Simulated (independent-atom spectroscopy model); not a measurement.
## RbSrCO₃F: neutron scattering length density

Material: RbSrCO₃F, density 3.439 g/cm³ (from a DFT-relaxed cell). Calculated from tabulated bound coherent scattering lengths (real part) and cross sections, with absorption scaled as 1/v; nuclear scattering only.

Wavelength 0.5 Å.

| Item | Value |
| --- | --- |
| Scattering length density | 3.60 × 10⁻⁶ Å⁻² |
| Critical q | 0.0135 Å⁻¹ |
| Absorption coefficient | 0.00382 cm⁻¹ |
| Incoherent coefficient | 0.00462 cm⁻¹ |
| N × coherent cross section (no crystal structure) | 0.286 cm⁻¹ |
| 1/e length, absorption and incoherent | 1190 mm |
| X-ray scattering length density at Cu Kα (rₑNΣf₁, Henke) | 26.3 × 10⁻⁶ Å⁻² |
